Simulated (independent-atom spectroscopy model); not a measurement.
Model calculation of the angle-resolved photoelectron peak ratio of a uniform film on a substrate, with effective attenuation lengths from TPP-2M inelastic mean free paths (nominal band gaps) corrected for elastic scattering by the single-scattering albedo, Dirac-Hartree-Slater cross sections, magic-angle geometry in the dipole approximation. Angles are from the surface normal. Film NbN (8.09 g/cm³) on Si (2.33 g/cm³), photon energy 1486.7 eV, peaks Nb 3p3/2 (film) and Si 2s (substrate).

Attenuation lengths: 1.48 nm for the film peak in the film, 1.71 nm for the substrate peak in the film and 2.75 nm in the substrate.

Task: The model is R = R∞·[1 − exp(−d/(L_f cos θ))]/exp(−d/(L_s cos θ)), with L_f and L_s the lengths of the film and substrate peaks in the film, and R∞ = 2.857 the ratio of the two bulk signals. How thick is the film?

| emission angle (°) | film/substrate ratio |
| --- | --- |
| 0 | 3.21 |
| 10 | 3.27 |
| 20 | 3.49 |
| 30 | 3.91 |
| 40 | 4.67 |
| 45 | 5.26 |
| 50 | 6.11 |
| 55 | 7.36 |

Result: d = 1.2 nm. At normal emission 1 − exp(−d/L_f) = 0.556 and exp(−d/L_s) = 0.496, which gives R ≈ 3.21.
